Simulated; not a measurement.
Here is the system:

HfS₂:
```
HfS2
1.0
    3.63732     0.00000     0.00000
   -1.81866     3.15001     0.00000
    0.00000     0.00000     5.96348
Hf S
1 2
Direct
  0.00000   0.00000   0.00000
  0.33333   0.66667   0.24053
  0.66667   0.33333   0.75947
```

This is the r²SCAN+D4-relaxed structure. x, y and z are the axes in which the lattice vectors are written.

**Question.** All from r²SCAN+D4 in a plane-wave PAW code, unless another level is named. Predict the Hill bulk and shear moduli.

**Answer.** 34.4 and 24.4 GPa.

**Question.** And the zero-point energy?

**Answer.** 39.5 meV/atom.

**Question.** Give the vibrational entropy at 300 K.

**Answer.** 30.0 J/(K·mol of atoms).

**Question.** Predict the elastic constants (relaxed ions, GPa).

**Answer.** C11 = 149, C12 = 27.4, C13 = 6.0, C14 = -2.2, C33 = 28.5, C44 = 7.8.

Space group P-3m1 (CdI2 type). The r²SCAN+D4 relaxation kept the symmetry of its start. The run is not spin-polarised. Spin–orbit coupling is left out wherever it is not named.

Potentials: the later of the program's two PAW sets.
